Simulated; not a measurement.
Given:

SrSnO3 (cubic perovskite, Pm-3m), a = b = c = 4.060 Å, α = β = γ = 90.00°.

This is the r²SCAN-relaxed structure.

Task: All from plane-wave PAW r²SCAN, unless another level is named. Predict the electron effective mass.

Result: 0.23 mₑ (isotropic).

Task: Give the smallest direct gap on the standard path.

Result: 3.03 eV.

Task: What about the weight of the valence-edge state by species (Voronoi cells)?

Result: O 99 %.

Task: Give the weight of the conduction-edge state by species (Voronoi cells).

Result: Sn 55 %, O 44 %.

Task: Give the valence-band maximum.

Result: at R.

A made-up cell: these elements were put on the sites of a structure type; the Crystallography Open Database files this formula in space group No. 221, but the cells were not matched. Its standing as an ambient phase is unchecked. The cell was relaxed with r²SCAN under the symmetry of its start; its stability against distortions is not shown here. Spin–orbit coupling is left out wherever it is not named.

Potentials: the later of the program's two PAW sets.
